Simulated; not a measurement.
## A vibration from a frozen displacement in HgPt

Method: DFT PBE, scalar-relativistic, plane waves, PAW. Cutoff 420 eV, Γ-centred 16×16×12 k-points, Gaussian smearing of 0.15 eV. Spin–orbit coupling is left out, which matters for the heavy elements here. No spin polarisation. Energies are free energies at this smearing, counted from the undisturbed cell; pressure is positive in compression.

The undisturbed cell (as given, not relaxed at this level; it stands at 12.0 GPa, and it needn't be the usual structure):

```
CELL_PARAMETERS angstrom
2.97100 0.00000 0.00000
0.00000 2.97100 0.00000
0.00000 0.00000 3.82500
ATOMIC_POSITIONS crystal
Hg 0.00000 0.00000 0.00000
Pt 0.50000 0.50000 0.50000
```

Every Hg atom is moved by x along the Cartesian unit vector (0.000, 0.000, 1.000); the cell and all other atoms stay fixed. The cell's volume is 33.76 Å³; the moved atoms weigh 200.592 u together and the others 195.084 u. Some rows repeat others by symmetry and weren't run.

| x (Å) | ΔE (meV/cell) | total force on the moved atoms along the move (eV/Å) | pressure (GPa) |
| --- | --- | --- | --- |
| -0.3000 | 461.04 | 3.1430 | 21.7012 |
| -0.2625 | 351.09 | 2.7227 | 19.4262 |
| -0.2250 | 256.71 | 2.3127 | 17.4544 |
| -0.1500 | 113.22 | 1.5191 | 14.4212 |
| -0.0750 | 28.17 | 0.7524 | 12.6018 |
| 0.0000 | 0.00 | 0.0000 | 11.9947 |
| 0.0750 | 28.17 | -0.7524 | 12.6018 |
| 0.1500 | 113.22 | -1.5191 | 14.4212 |
| 0.2250 | 256.71 | -2.3127 | 17.4544 |
| 0.2625 | 351.09 | -2.7227 | 19.4262 |
| 0.3000 | 461.04 | -3.1430 | 21.7012 |

What frequency belongs to this motion?

The force constant is k = −dF/dx = 10.032 eV/Å², from the parabola through x = -0.0750, 0 and 0.0750. In every cell the moved atoms swing against the rest, so the mass is μ = m₁m₂/(m₁ + m₂) = 98.900 u, and ν̃ = 521.5 cm⁻¹ × √(|k|/μ) = 166 cm⁻¹, at this cell's pressure of 12.0 GPa. To first order in x, and within 1 %, the force on every atom lies along the move and, within each of the two groups, in proportion to the atom's mass, so this is itself a mode at the zone centre of this cell.

How far does the harmonic law reach?

At x = -0.300 Å, kx²/2 = 451.44 meV against the computed 461.04 meV (+2.1 %): the well is still close to harmonic there.

The pressure changes with x². What does that say about the frequency under compression?

With E = k(V)x²/2, k ∝ V^(−2γ) and x scaling with the cell as V^(1/3), P − P0 = −∂E/∂V = (2γ − 2/3) ΔE/V. At x = 0.1500 Å, V(P − P0) = 33.76 × 2.42646 / 160.2 eV = 511.33 meV and ΔE = 113.22 meV, so γ = 1/3 + V(P − P0)/(2ΔE) = 2.59. This is the Grüneisen parameter of the motion under uniform scaling of the cell: shrinking the cell evenly by 1 % in volume raises the frequency by about 2.59 %.

In a metal these slopes depend on the k mesh and the smearing.

Run times: 6 of the runs behind this (PBE single point; inputs of 2 atoms) took 17 to 31 s of wall time each (median 30 s), on one thread (processor not recorded). The program was a development build.
